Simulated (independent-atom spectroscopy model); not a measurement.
**X-ray reflectivity of Au / GaAs**

Calculated: specular X-ray reflectivity by Parratt recursion with Névot-Croce roughness and Henke factors; no beam divergence or background; θ is the grazing angle of incidence, not 2θ. Photon energy 17479.3 eV; layers from the top.

```
layer  density (g/cm³)  thickness (nm)  roughness of its top (nm)
   Au            18.31            5.92                       0.29
 GaAs             5.32       substrate                       0.74
```

(θ (°), log₁₀ R): (0.100, -0.05), (0.150, -0.10), (0.200, -0.21), (0.250, -0.41), (0.300, -0.76), (0.350, -1.33), (0.400, -2.14), (0.450, -2.46), (0.500, -2.27), (0.550, -2.31), (0.600, -2.52), (0.650, -2.86), (0.700, -3.23), (0.750, -3.40), (0.800, -3.40), (0.850, -3.43), (0.900, -3.55), (0.950, -3.73), (1.000, -3.92), (1.050, -4.07), (1.100, -4.17), (1.150, -4.26), (1.200, -4.35), (1.250, -4.47), (1.300, -4.60), (1.350, -4.72), (1.400, -4.84), (1.450, -4.95), (1.500, -5.05), (1.550, -5.16), (1.600, -5.27), (1.650, -5.39), (1.700, -5.50), (1.750, -5.61), (1.800, -5.72), (1.850, -5.83), (1.900, -5.94), (1.950, -6.06), (2.000, -6.17), (2.050, -6.28), (2.100, -6.40), (2.150, -6.51), (2.200, -6.63), (2.250, -6.75), (2.300, -6.86), (2.350, -6.98), (2.400, -7.10), (2.450, -7.22), (2.500, -7.34), (2.550, -7.47), (2.600, -7.59), (2.650, -7.71), (2.700, -7.84), (2.750, -7.97), (2.800, -8.10), (2.850, -8.23), (2.900, -8.36), (2.950, -8.49), (3.000, -8.62), (3.050, -8.75)

The reflectivity stays below one half from 0.25° on. Away from its ends the grid shows 1 minimum deeper than 0.02 in log₁₀ R, and log₁₀ R is -8.8 at 3.05°.
